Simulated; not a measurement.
**TaP$_{4}$Si$_{2}$ as a free-standing sheet: computed properties**

TaP4Si2:
```yaml
crystal:
  lattice:
    - [3.54033, 0.00000, 0.00000]
    - [-1.77016, 3.06601, 0.00000]
    - [0.00000, 0.00000, 45.00000]
  atoms:
    - { symbol: P, position: [0.33333, 0.66667, 0.39553] }
    - { symbol: Si, position: [0.66667, 0.33333, 0.41754] }
    - { symbol: P, position: [0.66667, 0.33333, 0.46725] }
    - { symbol: Ta, position: [0.00000, 0.00000, 0.50000] }
    - { symbol: P, position: [0.66667, 0.33333, 0.53275] }
    - { symbol: Si, position: [0.66667, 0.33333, 0.58246] }
    - { symbol: P, position: [0.33333, 0.66667, 0.60447] }
```
Free-standing layer in the xy plane with vacuum along z and no interaction between images.

Method: plane-wave PAW PBE. Lattice and atoms are relaxed at this level; other levels are named.

Structure:

```json
{
  "In-plane lattice": "a = 3.540 Å",
  "distance_between_the_outermost_nuclei": "9.40 Å"
}
```

Electronic structure:

```json
{
 "electronic_character": "metallic",
 "work_function": "5.29 eV",
 "Gap with spin–orbit coupling": "none"
}
```

Space group P-6m2 (MA2Z4 (prismatic core, outer Z over the empty site)-type). The layer was typed in or built on a layer type; whether it exists free-standing was not checked. Symmetry was held in the PBE relaxation; whether a distortion lowers the energy is not shown. The workflow began spin-polarised and lost its moments. The cell computed holds one Ta atom, so no antiferromagnetic order was within reach. Spin–orbit coupling is left out wherever it is not named.

Potentials: the later of the program's two PAW sets.
